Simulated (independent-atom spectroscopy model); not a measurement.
Simulated: angle-resolved photoelectron peak ratio of a uniform film on a substrate, with effective attenuation lengths from TPP-2M inelastic mean free paths (nominal band gaps) corrected for elastic scattering by the single-scattering albedo, Dirac-Hartree-Slater cross sections, magic-angle geometry in the dipole approximation. Angles are from the surface normal. Film TiO₂ (4.01 g/cm³) on Si (2.33 g/cm³), photon energy 5414.7 eV, peaks Ti 1s (film) and Si 1s (substrate).

Attenuation lengths: 0.943 nm for the film peak in the film, 5.56 nm for the substrate peak in the film and 6.42 nm in the substrate.

Question: The model is R = R∞·[1 − exp(−d/(L_f cos θ))]/exp(−d/(L_s cos θ)), with L_f and L_s the lengths of the film and substrate peaks in the film, and R∞ = 0.4199 the ratio of the two bulk signals. How thick is the film?

```csv
emission angle (°),film/substrate ratio
0,0.183
10,0.185
20,0.193
30,0.206
40,0.228
45,0.243
50,0.263
55,0.287
```

Answer: d = 0.48 nm. At normal emission 1 − exp(−d/L_f) = 0.399 and exp(−d/L_s) = 0.917, which gives R ≈ 0.183.
